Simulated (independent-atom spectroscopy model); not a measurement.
Electron backscattering and penetration of LiMnVF₆

Material: LiMnVF₆, density 3.781 g/cm³ (from a DFT-relaxed cell). Monte Carlo simulation with 6000 electron tracks, free-atom Dirac elastic cross sections and the Joy-Luo stopping power; no straggling, secondaries or channelling.

Beam tilt 0° from the normal.

```
beam (keV)  backscatter coefficient  mean exit energy / beam energy  depth holding 99 % of tracks (nm)  median deposition depth (nm)  radius holding 90 % of exits (nm)
         2                     0.19                            0.65                                 54                            19                                 29
        20                     0.18                            0.62                               2400                           870                               1400
        50                     0.17                            0.62                              12000                          4300                               7200
```

Run: 2.0 s of CPU time on 1 thread of Intel(R) Xeon(R) Processor @ 2.60GHz (shared host), peak memory 0.87 GiB.
